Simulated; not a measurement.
A starting guess for TaN:

```yaml
crystal:
  lattice:
    - [2.87322, 0.00000, 0.00000]
    - [0.00000, 2.87322, 0.00000]
    - [0.00000, 0.00000, 2.87322]
  atoms:
    - { symbol: Ta, position: [0.00000, 0.00000, 0.00000] }
    - { symbol: N, position: [0.50000, 0.50000, 0.50000] }
```

What pressure does the unnamed program at the r²SCAN level (PAW) find here?

-35.0 GPa.

Cell and atoms are relaxed under the start's symmetry. What changes?

The volume shrinks by 13.5 % and the energy changes by -198 meV/atom; space group Pm-3m. Structure at the end of this first relaxation, on a coarse k-mesh:
```yaml
crystal:
  lattice:
    - [2.73761, 0.00000, 0.00000]
    - [0.00000, 2.73761, 0.00000]
    - [0.00000, 0.00000, 2.73761]
  atoms:
    - { symbol: Ta, position: [0.00000, 0.00000, 0.00000] }
    - { symbol: N, position: [0.50000, 0.50000, 0.50000] }
```

The cell is a constructed one: a structure type filled with these elements; neither database checked (COD, Materials Project) lists it. It is not the phase usual at ambient conditions, which is hexagonal (ε-TaN). The r²SCAN relaxation kept the symmetry of its start; its stability against distortions is not shown here. No spin polarisation was allowed. Spin–orbit coupling is left out wherever it is not named.

Potentials: the later of the program's two PAW sets.
